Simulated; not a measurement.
One crystal and one scan (energy over volume and axial ratio) at two levels, PBE (plane waves to 420 eV, PAW, scalar-relativistic) and r2SCAN (plane waves to 500 eV, PAW, scalar-relativistic), each from its own relaxed cell and on its own mesh. The cell shown is that of PBE.

Mg2Ge (anti-fluorite)

```
Mg2Ge
1.0
    0.00000     3.21062     3.21062
    3.21062     0.00000     3.21062
    3.21062     3.21062     0.00000
Ge Mg
1 2
Direct
  0.00000   0.00000   0.00000
  0.25000   0.25000   0.25000
  0.75000   0.75000   0.75000
```

The relaxed cell is deformed in two ways at once: its volume V is scaled, and at that volume it is stretched along z (the c axis of the conventional cell) so that c/a changes. Fractional atomic positions are held.

Energies are smeared free energies. Mg2Ge was relaxed with its symmetry unable to fall. As the smearing reaches across the gap at some points, the response to shear is sensitive to the k mesh, so small differences along c/a are uncertain. Percentages come from the unrounded values.

```json
[
 {"quantity": "Lattice constant a (Å)", "PBE": "6.421", "r2SCAN": "6.367", "PBE − r2SCAN": "+0.054 (+0.9 %)"},
 {"quantity": "Band gap of the relaxed cell, no spin-orbit coupling (eV)", "PBE": "0.17", "r2SCAN": "0.44", "PBE − r2SCAN": "-0.27 (-62 %)"},
 {"quantity": "Shear modulus C′ = (C11 − C12)/2 (fit, atoms clamped) (GPa)", "PBE": "43", "r2SCAN": "51", "PBE − r2SCAN": "-8 (-17 %)"}
]
```

PBE gives the higher value for: lattice constant a. PBE gives the lower value for: band gap of the relaxed cell, no spin-orbit coupling; shear modulus C′.

(Under strain, the slope of the energy per volume gives the stress and its curvature an elastic modulus.)
